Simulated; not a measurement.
SiC (CsCl type, Pm-3m) at seven volumes, PBEsol (plane waves, PAW), scaled uniformly. One row is withheld.

```
V (Å³/atom)  P (GPa)
-----------  -------
8.178              ?
8.448          13.24
8.717           6.10
8.987           0.00
9.257          -5.21
9.526          -9.40
9.796         -12.82
```

Q: Fit the shown pressures and predict the withheld one.

A: Third-order Birch–Murnaghan: P = (3/2)B₀(x^(7/2) − x^(5/2))[1 + (3/4)(B′ − 4)(x − 1)] with x = (V₀/V)^(2/3). Least squares on the six rows gives V₀ = 8.984 Å³/atom, B₀ = 184.9 GPa, B′ = 5.01. At V = 8.178, x = 1.0647 and P = 22.01 GPa. The run itself gave 21.67 GPa.

A made-up cell: these elements were put on the sites of a structure type; neither database checked (COD, Materials Project) lists it. It is not the phase usual at ambient conditions (space group No. 186, 216). The PBEsol relaxation kept the symmetry of its start. At this level the phase is dynamically unstable (imaginary phonons).

Potentials: the earlier of the program's two PAW sets. The files were generated under PBE; for other functionals the program regenerates the frozen cores, and for LDA and PBEsol the local potential too.
